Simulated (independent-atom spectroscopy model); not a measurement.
Model calculation of the angle-resolved photoelectron peak ratio of a uniform film on a substrate, with effective attenuation lengths from TPP-2M inelastic mean free paths (nominal band gaps) corrected for elastic scattering by the single-scattering albedo, Dirac-Hartree-Slater cross sections, magic-angle geometry in the dipole approximation. Angles are from the surface normal. Film WSe₂ (8.23 g/cm³) on GaAs (5.32 g/cm³), photon energy 1253.6 eV, peaks W 4d5/2 (film) and As 3p3/2 (substrate).

Attenuation lengths: 1.53 nm for the film peak in the film, 1.65 nm for the substrate peak in the film and 1.98 nm in the substrate.

Q: The model is R = R∞·[1 − exp(−d/(L_f cos θ))]/exp(−d/(L_s cos θ)), with L_f and L_s the lengths of the film and substrate peaks in the film, and R∞ = 1.680 the ratio of the two bulk signals. How thick is the film?

```
emission angle (°)  film/substrate ratio
                 0                  3.78
                10                  3.88
                20                  4.19
                30                  4.83
                40                  6.06
                45                  7.08
                50                  8.61
                55                  11.1
```

A: d = 1.9 nm. At normal emission 1 − exp(−d/L_f) = 0.712 and exp(−d/L_s) = 0.317, which gives R ≈ 3.78.
